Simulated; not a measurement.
KF₂ in space group P4_2/mnm (No. 136; K on 2b, F on 4f) at seven volumes, the unnamed program at the PBEsol level (PAW), shape and atoms relaxed at each. One row is withheld.

```csv
V (Å³/atom),P (GPa),gap on the k-mesh (eV)
18.568,2.25,1.43
19.180,1.34,1.42
19.792,?,?
20.404,0.00,1.40
21.017,-0.47,1.39
21.629,-0.85,1.39
22.241,-1.14,1.38
```

Q: Fit the shown pressures and predict the withheld one.

A: P = (3/2)B₀(x^(7/2) − x^(5/2))[1 + (3/4)(B′ − 4)(x − 1)] with x = (V₀/V)^(2/3). Least squares on the six rows gives V₀ = 20.408 Å³/atom, B₀ = 17.6 GPa, B′ = 6.49. At V = 19.792, x = 1.0206 and P = 0.60 GPa. The run itself gave 0.60 GPa.

Q: Do the same for the gap.

A: A parabola in y = ln(V/V₀) gives E_g = 1.40 + (-0.3)y + (1)y² eV; at y = -0.0306 that is 1.41 eV. The run gave 1.41 eV.

The first step of the workflow began from a Materials Project structure, measured or hypothetical; the Crystallography Open Database copy checked does not list it. Whether it is the stable phase at ambient conditions was not checked. The PBEsol relaxation kept the symmetry of its start; its stability against distortions is not shown here. Spin order of the final state: ferromagnetic, the only order run, not a proven ground state. No Hubbard U is applied.

Potentials: the later of the program's two PAW sets.
